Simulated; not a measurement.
HfGeSe:
```yaml
crystal:
  lattice:
    - [3.70366, 0.00000, 0.00000]
    - [0.00000, 3.70366, 0.00000]
    - [0.00000, 0.00000, 8.23769]
  atoms:
    - { symbol: Se, position: [0.00000, 0.50000, 0.62145] }
    - { symbol: Se, position: [0.50000, 0.00000, 0.37855] }
    - { symbol: Ge, position: [0.00000, 0.00000, 0.00000] }
    - { symbol: Ge, position: [0.50000, 0.50000, 0.00000] }
    - { symbol: Hf, position: [0.00000, 0.50000, 0.26030] }
    - { symbol: Hf, position: [0.50000, 0.00000, 0.73970] }
```

Relaxed with r²SCAN. Special points in fractions of this cell's reciprocal vectors: Γ (0.000, 0.000, 0.000); X (0.000, 0.500, 0.000); M (0.500, 0.500, 0.000); Z (0.000, 0.000, 0.500); R (0.000, 0.500, 0.500); A (0.500, 0.500, 0.500).

Task: List the band energies nearest the Fermi level at these points for the unnamed program at the r²SCAN level (PAW).

Result: In eV from the Fermi level; about four levels below and three above (degenerate sets whole), none deeper than 8.9 eV; points with the same levels are listed once.

```
k                          below                above
-  -----------------------------  -------------------
Γ        -2.32 -2.17 -2.17 -1.18  0.07 0.31 1.50 1.50
X        -2.22 -2.22 -0.70 -0.70  0.58 0.58 2.09 2.09
M        -4.27 -4.27 -2.58 -2.58  3.03 3.03 3.29 3.29
Z  -3.13 -3.13 -2.52 -2.14 -2.14       0.51 0.98 1.56
R        -1.92 -1.92 -0.44 -0.44  0.73 0.73 2.02 2.02
A        -3.83 -3.83 -2.66 -2.66  1.33 1.33 3.05 3.05
```

Space group P4/nmm. The workflow started from an entry of the Crystallography Open Database (COD). Its standing as an ambient phase is unchecked. The cell keeps a stress of up to 0.3 GPa. The r²SCAN relaxation kept the symmetry of its start; whether a distortion lowers the energy is not shown. The run is not spin-polarised. A small band overlap can be real or an error of a semilocal functional. Scalar-relativistic: spin–orbit coupling is off unless named, which matters more the heavier the elements.

Potentials: the later of the program's two PAW sets.
